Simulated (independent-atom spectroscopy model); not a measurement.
## X-ray reflectivity of Hf / In / InP / CuO / Si

Calculated: specular X-ray reflectivity by Parratt recursion with Névot-Croce roughness and Henke factors; no beam divergence or background; θ is the grazing angle of incidence, not 2θ. Photon energy 10000 eV; layers from the top.

```
layer  density (g/cm³)  thickness (nm)  roughness of its top (nm)
   Hf            12.42            6.15                       0.99
   In             6.75            4.68                       0.41
  InP              4.8              43                       0.16
  CuO             6.16            3.33                       0.23
   Si             2.33       substrate                       0.55
```

(θ (°), log₁₀ R): (0.060, -0.03), (0.070, -0.03), (0.080, -0.04), (0.090, -0.04), (0.100, -0.05), (0.110, -0.05), (0.120, -0.06), (0.130, -0.06), (0.140, -0.07), (0.150, -0.07), (0.160, -0.08), (0.170, -0.09), (0.180, -0.09), (0.190, -0.10), (0.200, -0.11), (0.210, -0.12), (0.220, -0.13), (0.230, -0.15), (0.240, -0.17), (0.250, -0.20), (0.260, -0.22), (0.270, -0.26), (0.280, -0.28), (0.290, -0.30), (0.300, -0.36), (0.310, -0.42), (0.320, -0.42), (0.330, -0.45), (0.340, -0.55), (0.350, -0.66), (0.360, -0.68), (0.370, -0.67), (0.380, -0.74), (0.390, -0.90), (0.400, -1.05), (0.410, -1.03), (0.420, -0.99), (0.430, -1.06), (0.440, -1.25), (0.450, -1.47), (0.460, -1.43), (0.470, -1.32), (0.480, -1.33), (0.490, -1.50), (0.500, -1.78), (0.510, -1.86), (0.520, -1.68), (0.530, -1.59), (0.540, -1.67), (0.550, -1.92)

The reflectivity stays below one half from 0.3° on. Away from its ends the grid shows 3 minima deeper than 0.02 in log₁₀ R, and log₁₀ R is -1.9 at 0.55°.
